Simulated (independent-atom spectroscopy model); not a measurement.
Ion backscattering of Rb₃DyO₃

Material: Rb₃DyO₃, density 4.664 g/cm³ (from a DFT-relaxed cell). Simulated ion backscattering from a thin film (Rutherford cross sections with L'Ecuyer screening, mean atomic weights, no energy loss or resonances); ideal resolution, and atoms about as light as the ion give no peak.

Conditions: 2 MeV ⁷Li ions, scattering angle 165°.

| energy (keV) | assignment | relative intensity | kinematic factor | cross section (b/sr) |
| --- | --- | --- | --- | --- |
| 314 | O | 3.0 | 0.1570 | 0.127 |
| 1447 | Rb | 94.4 | 0.7236 | 4.04 |
| 1688 | Dy | 100.0 | 0.8438 | 12.8 |

Q: How do the shares of the listed intensity compare with the atomic fractions?

A: Dy: 50.7 % of the intensity, 14.3 % of the atoms; Rb: 47.8 % of the intensity, 42.9 % of the atoms; O: 1.5 % of the intensity, 42.9 % of the atoms. The Rutherford cross section grows roughly as Z².
